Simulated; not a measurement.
Q: Each is relaxed and computed with plane-wave PAW PBE. Which is the only one with a gap?
A. SnGe, CsCl type
B. SnO2, rutile
C. SnC, CsCl type
D. SiSn, P-6m2 (Sn on 1a, Si on 1f)

A: B, SnO2, rutile. SnO2: gap 0.68 eV (direct); SnGe: metal; SiSn: metal; SnC: metal. Constructed cells (a structure type filled with these elements, in neither database checked): SnGe, CsCl type; SiSn, P-6m2 (Sn on 1a, Si on 1f); SnC, CsCl type. All cells were relaxed under the symmetry of their starts (and spin orders); stability against distortions was not tested throughout. Spin–orbit coupling is left out wherever it is not named.

Potentials: the earlier of the program's two PAW sets.
